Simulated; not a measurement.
A starting guess for Sr:

```yaml
crystal:
  lattice:
    - [0.00000, 3.04000, 3.04000]
    - [3.04000, 0.00000, 3.04000]
    - [3.04000, 3.04000, 0.00000]
  atoms:
    - { symbol: Sr, position: [0.00000, 0.00000, 0.00000] }
```

Task: What pressure does plane-wave PAW PBE+D3(BJ) find here?

Result: -0.8 GPa.

Task: Cell and atoms are relaxed under the start's symmetry. What changes?

Result: The volume shrinks by 7.1 % and the energy changes by -11 meV/atom; space group Fm-3m. Structure at the end of this first relaxation, on a coarse k-mesh:
```yaml
crystal:
  lattice:
    - [0.00000, 2.96606, 2.96606]
    - [2.96606, 0.00000, 2.96606]
    - [2.96606, 2.96606, 0.00000]
  atoms:
    - { symbol: Sr, position: [0.00000, 0.00000, 0.00000] }
```

The PBE+D3(BJ) relaxation kept the symmetry of its start. The pairwise dispersion correction was not fitted to metals.

Potentials: the later of the program's two PAW sets.
